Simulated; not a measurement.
SiO₂:
```yaml
crystal:
  lattice:
    - [4.08141, 0.00000, 0.00000]
    - [0.00000, 5.04055, 0.00000]
    - [0.00000, 0.00000, 4.49564]
  atoms:
    - { symbol: Si, position: [0.50000, 0.34793, 0.75000] }
    - { symbol: Si, position: [0.50000, 0.65207, 0.25000] }
    - { symbol: Si, position: [0.00000, 0.15207, 0.25000] }
    - { symbol: Si, position: [0.00000, 0.84793, 0.75000] }
    - { symbol: O, position: [0.26840, 0.61716, 0.58016] }
    - { symbol: O, position: [0.73160, 0.38284, 0.41984] }
    - { symbol: O, position: [0.23160, 0.88284, 0.08016] }
    - { symbol: O, position: [0.76840, 0.11716, 0.91984] }
    - { symbol: O, position: [0.76840, 0.88284, 0.41984] }
    - { symbol: O, position: [0.23160, 0.11716, 0.58016] }
    - { symbol: O, position: [0.73160, 0.61716, 0.91984] }
    - { symbol: O, position: [0.26840, 0.38284, 0.08016] }
```

Relaxed with PBEsol. Special points in fractions of this cell's reciprocal vectors: Γ (0.000, 0.000, 0.000); X (0.500, 0.000, 0.000); S (0.500, 0.500, 0.000); Y (0.000, 0.500, 0.000); Z (0.000, 0.000, 0.500); U (0.500, 0.000, 0.500); R (0.500, 0.500, 0.500); T (0.000, 0.500, 0.500).

Task: List the band energies nearest the valence-band maximum at these points for PBEsol in a plane-wave PAW code.

Result: In eV from the valence-band maximum; about four levels below and three above (degenerate sets whole), none deeper than 8.9 eV; points with the same levels are listed once.

```json
[
 {"k": "Γ", "below": "-0.80 -0.39 -0.35 0.00", "above": "5.64 7.62 8.70"},
 {"k": "X", "below": "-0.53 -0.53 -0.37 -0.37", "above": "7.73 7.73 8.14 8.14"},
 {"k": "S", "below": "-1.22 -1.22 -0.48 -0.48", "above": "8.11 8.11 9.26 9.26"},
 {"k": "Y", "below": "-1.73 -1.73 -0.24 -0.24", "above": "7.51 7.51 9.76 9.76"},
 {"k": "Z", "below": "-0.77 -0.77 -0.48 -0.48", "above": "7.78 7.78 8.10 8.10"},
 {"k": "U", "below": "-0.78 -0.78 -0.78 -0.78", "above": "7.61 7.61 7.61 7.61"},
 {"k": "R", "below": "-1.01 -1.01 -1.01 -1.01", "above": "8.21 8.21 8.21 8.21"},
 {"k": "T", "below": "-0.79 -0.79 -0.79 -0.79", "above": "8.82 8.82 8.82 8.82"}
]
```

Space group Pbcn. The workflow started from a Materials Project entry (that database holds measured and hypothetical structures alike); the Crystallography Open Database copy checked does not list it. It is not the phase usual at ambient conditions (space group No. 92, 152, 154). The PBEsol relaxation kept the symmetry of its start; its stability against distortions is not shown here.

Potentials: the earlier of the program's two PAW sets. The files were generated under PBE; for other functionals the program regenerates the frozen cores, and for LDA and PBEsol the local potential too.
